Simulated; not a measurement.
## Energy landscape near a PPt structure

These are results of an electronic-structure code, DFT PBE, scalar-relativistic, plane waves, PAW, not measurements.

Settings: cutoff 420 eV, Γ-centred mesh 15×15×8 on the computed 4-atom cell, Gaussian smearing of 0.10 eV; no spin polarisation.

Reference cell:

```yaml
crystal:
  lattice:
    - [3.74303, 0.00000, 0.00000]
    - [-1.87151, 3.24156, 0.00000]
    - [0.00000, 0.00000, 6.35374]
  atoms:
    - { symbol: P, position: [0.66667, 0.33333, 0.50310] }
    - { symbol: P, position: [0.33333, 0.66667, 0.00310] }
    - { symbol: Pt, position: [0.66667, 0.33333, 0.87190] }
    - { symbol: Pt, position: [0.33333, 0.66667, 0.37190] }
```

Each variant moves atoms of this cell by the vectors given, if any (Å), and then applies a symmetric strain (tensor components, Cartesian axes). The reference cell isn't relaxed at this level. Energies are per atom at zero smearing, counted from the lowest variant. Pressure is positive in compression.

1. strain (xx yy zz yz xz xy, %) 0.86 0.86 2.36 0.00 0.00 0.00; moves: P1 (0.000, 0.000, -0.100); P2 (0.000, 0.000, -0.100); Pt3 (0.000, 0.000, 0.100); Pt4 (0.000, 0.000, 0.100)
2. strain (xx yy zz yz xz xy, %) -1.82 -1.82 4.18 0.00 0.00 0.00; moves: P1 (0.000, 0.000, 0.030); P2 (0.000, 0.000, 0.030); Pt3 (0.000, 0.000, -0.030); Pt4 (0.000, 0.000, -0.030)
3. strain (xx yy zz yz xz xy, %) 2.43 2.43 0.93 0.00 0.00 0.00; moves: P1 (0.000, 0.000, 0.150); P2 (0.000, 0.000, 0.150); Pt3 (0.000, 0.000, -0.150); Pt4 (0.000, 0.000, -0.150)
4. strain (xx yy zz yz xz xy, %) -0.70 -0.70 -9.71 0.00 0.00 0.00; moves: P1 (0.000, 0.000, 0.030); P2 (0.000, 0.000, 0.030); Pt3 (0.000, 0.000, -0.030); Pt4 (0.000, 0.000, -0.030)

| variant | ΔE (meV/atom) | P (GPa) | largest force (eV/Å) | space group |
| --- | --- | --- | --- | --- |
| 1 | 95.2 | -0.93 | 1.36 | P6_3mc |
| 2 | 0.0 | -1.18 | 0.06 | P6_3mc |
| 3 | 311.4 | 0.91 | 4.58 | P6_3mc |
| 4 | 274.1 | 26.02 | 3.54 | P6_3mc |

Spin–orbit coupling is left out, which can shift energies with elements as heavy as these.

Cost: 4 timed runs behind this (PBE single point; inputs of 4 atoms) needed 10 to 13 s of wall time each, on one thread (processor not recorded). The program was a development build.
